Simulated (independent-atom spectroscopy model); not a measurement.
Angle-resolved photoemission from 7.9 nm Al₂O₃ on InP

Model calculation of the angle-resolved photoelectron peak ratio of a uniform film on a substrate, with effective attenuation lengths from TPP-2M inelastic mean free paths (nominal band gaps) corrected for elastic scattering by the single-scattering albedo, Dirac-Hartree-Slater cross sections, magic-angle geometry in the dipole approximation. Angles are from the surface normal. Film Al₂O₃ (3.77 g/cm³) on InP (4.81 g/cm³), photon energy 1253.6 eV, peaks O 1s (film) and In 3d5/2 (substrate).

Attenuation lengths: 1.65 nm for the film peak in the film, 1.82 nm for the substrate peak in the film and 1.61 nm in the substrate.

The ratio is R = R∞·[1 − exp(−d/(L_f cos θ))]/exp(−d/(L_s cos θ)), with L_f and L_s the first two lengths and R∞ = 0.7551 the ratio of the bulk signals, which holds the third.

| emission angle (°) | film/substrate ratio |
| --- | --- |
| 0 | 57.8 |
| 10 | 61.8 |
| 20 | 76.6 |
| 30 | 114 |
| 40 | 219 |
